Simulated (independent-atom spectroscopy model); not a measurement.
## Ion backscattering of Li₂Fe₂P₂O₉F

Material: Li₂Fe₂P₂O₉F, density 3.195 g/cm³ (from a DFT-relaxed cell). Calculated for a thin film: kinematic factor at the mean atomic weight, Rutherford cross section in the laboratory frame with L'Ecuyer screening, area = atoms × cross section. Energy loss, isotope splitting and nuclear resonances are left out, resolution is ideal, and atoms about as light as the ion give no peak.

Conditions: 1.5 MeV ⁴He ions, scattering angle 120°.

| energy (keV) | assignment | relative intensity | kinematic factor | cross section (b/sr) |
| --- | --- | --- | --- | --- |
| 202 | Li | 0.83 | 0.1344 | 0.0228 |
| 695 | O | 40.0 | 0.4635 | 0.243 |
| 789 | F | 5.7 | 0.5258 | 0.315 |
| 1015 | P | 32.9 | 0.6770 | 0.902 |
| 1209 | Fe | 100.0 | 0.8062 | 2.74 |

**Question.** How do the shares of the listed intensity compare with the atomic fractions?

**Answer.** Fe: 55.7 % of the intensity, 12.5 % of the atoms; O: 22.3 % of the intensity, 56.2 % of the atoms; P: 18.3 % of the intensity, 12.5 % of the atoms; F: 3.2 % of the intensity, 6.2 % of the atoms; Li: 0.5 % of the intensity, 12.5 % of the atoms. The Rutherford cross section grows roughly as Z².
